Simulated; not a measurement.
## CmP in the rocksalt structure

The computed numbers are results of PBE, scalar-relativistic (collinear spin) in a plane-wave PAW code at 420 eV, Γ-centred 10×10×10 mesh, 0.05 eV Gaussian smearing. The datasets are the program's generated set soft_2.

```
Cm P
1.0
     0.00000    2.87667    2.87667
     2.87667    0.00000    2.87667
     2.87667    2.87667    0.00000
Cm P
1 1
Direct
  0.50000 0.50000 0.50000
  0.00000 0.00000 0.00000
```

The cell was built from a prototype; rock salt is the usual structure of such lanthanide and actinide compounds.

The geometry is fixed. Moments are started on Cm in several ways. q is the propagation vector of an order in a doubled cell, in units of this cell's reciprocal vectors; doubled cells take an equivalent mesh or are counted from a ferromagnetic run in the same cell, unless said otherwise. Energies count from the first row, the state in which the cell was relaxed.

The starts:
- ferromagnetic
- no spin polarisation
- antiparallel, q = (0, 0, 1/2)
- antiparallel, q = (0, 1/2, 1/2)

Task: Which start ends lowest?

Result: Lowest: ferromagnetic.

```csv
start,largest typed moment (μB),ΔE (meV/atom),gap on the mesh (eV),P (GPa),final spin moments (μB)
ferromagnetic,7.36,0.0,metal,-0.1,Cm 6.66; P -0.10
no spin polarisation,0.00,2512.6,metal,-10.6,none
"antiparallel, q = (0, 0, 1/2)",7.00,10.5,metal,0.3,"Cm 6.61, -6.61"
"antiparallel, q = (0, 1/2, 1/2)",7.00,3.5,metal,0.0,"Cm 6.61, -6.61; P 0.05, -0.05"
```

The next distinct energy lies only 3.5 meV/atom above the lowest at one geometry; relaxing each state, or a finer mesh, could change the order.

The program noted a lower state or an instability beside: antiparallel, q = (0, 0, 1/2); antiparallel, q = (0, 1/2, 1/2). The lower rows of the table may be what it saw.

The row without spin polarisation prices the pairing of the open shell's electrons, not a magnetic ordering energy.

Only orders that fit these small cells were tried, so the real crystal's order may be another.

Hund's first rule gives Cm³⁺ with 7 f electrons 7 unpaired spins, a spin moment of 7 μB; the run has 6.66 μB on Cm (atomic spheres) and 7.14 f electrons on orthogonalised orbitals. The moment is close to the ion's, so in this run the shell is localised and nearly fully polarised.

Without a U the 5f levels of Cm lie too near the Fermi level, so their share of the states there, and what hangs on it, is overstated. No spin–orbit coupling, a notable omission for heavy elements. Site moments are of spin, integrated over atomic spheres.

A lower state of the open shells can't be excluded.

Time and hardware: 6 of the runs behind this (inputs of 2 to 4 atoms) took 3.8 to 28 s of wall time each (median 15 s), on 2 threads (processor not recorded). Launch command: `dft run input.yaml --threads 2 --pin off --max-ram 2662MiB --backend cpu --events-out ev --progress --plain --runs-dir out`. The program was a development build.
